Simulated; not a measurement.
Cs2YAgF6:
```xyz
10
Lattice="0.0000 4.6110 4.6110 4.6110 0.0000 4.6110 4.6110 4.6110 0.0000" Properties=species:S:1:pos:R:3 pbc="T T T"
Cs     6.9165     6.9165     6.9165
Cs     2.3055     2.3055     2.3055
Y      4.6110     4.6110     4.6110
Ag     0.0000     0.0000     0.0000
F      2.4445     4.6110     4.6110
F      6.7776     4.6110     4.6110
F      4.6110     2.4445     4.6110
F      4.6110     6.7776     4.6110
F      4.6110     4.6110     2.4445
F      4.6110     4.6110     6.7776
```

Relaxed with r²SCAN.

### Question
Give charges and volumes of the independent atoms from Bader basins, DFT-r²SCAN with PAW potentials.

### Answer


```tsv
atom	Bader charge (e)	Bader volume (Å³)
Cs1	+0.92	34.3
Y3	+2.35	12.0
Ag4	+0.79	19.2
F5	-0.83	16.0
```

Space group Fm-3m. The workflow started from a Materials Project entry (that database holds measured and hypothetical structures alike); the Crystallography Open Database copy checked does not list it. Its standing as an ambient phase is unchecked. The r²SCAN relaxation kept the symmetry of its start; whether a distortion lowers the energy is not shown. No spin polarisation was allowed. Scalar-relativistic: spin–orbit coupling is off unless named, which matters more the heavier the elements.

Potentials: the later of the program's two PAW sets.
